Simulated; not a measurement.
ScGeO3 (P4mm), relaxed with r²SCAN (plane waves, PAW): a = 3.614 Å, b = 3.614 Å, c = 4.987 Å, α = 90.00°, β = 90.00°, γ = 90.00°.

| Quantity | Value |
|---|---|
| ΔH_f (eV/atom) | -2.00 |
| B₀ by P(V) fit (GPa) | 89.2 |

### Question
The same phase is relaxed and computed with PBEsol in the same code. What are the cell and these values now?

### Answer
a = b = 3.5978 Å, c = 4.9679 Å, α = β = γ = 90.00°.

- ΔH_f (eV/atom) = -1.95
- B₀ by P(V) fit (GPa) = 88.4

Typed or built starts, not in the databases checked: ScGeO3, P4mm (Sc on 1b, Ge on 1a, O on 2c, O on 1b). Unstable at this level: ScGeO3, P4mm (Sc on 1b, Ge on 1a, O on 2c, O on 1b) with PBEsol. All cells were relaxed under the symmetry of their starts (and spin orders); stability against distortions was not tested throughout. Named crystals with no word on spin ran without spin polarisation. Spin–orbit coupling is left out wherever it is not named.

Potentials: the earlier of the program's two PAW sets. The files were generated under PBE; for other functionals the program regenerates the frozen cores, and for LDA and PBEsol the local potential too.

The program is a plane-wave DFT code.

Formation energies count from the lowest solids of the elements computed at the same level, not from gases.
